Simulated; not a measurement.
BaAl4 (I4/mmm), relaxed with PBE (plane waves, PAW): a = b = 4.5688 Å, c = 11.3321 Å, α = β = γ = 90.00°.

ΔH_f (eV/atom): -0.25

The same phase is relaxed and computed with r²SCAN in the same code. What are the cell and these values now?

a = b = 4.566 Å, c = 11.333 Å, α = β = γ = 90.00°.

- ΔH_f (eV/atom) = -0.28

Standing as an ambient phase not checked: BaAl4, I4/mmm (Ba on 2a, Al on 4d, Al on 4e). All cells were relaxed under the symmetry of their starts (and spin orders); stability against distortions was not tested throughout. Scalar-relativistic: spin–orbit coupling is off unless named, which matters more the heavier the elements.

Potentials: the later of the program's two PAW sets.

The program is a plane-wave DFT code.

Formation energies count from the lowest solids of the elements computed at the same level, not from gases.
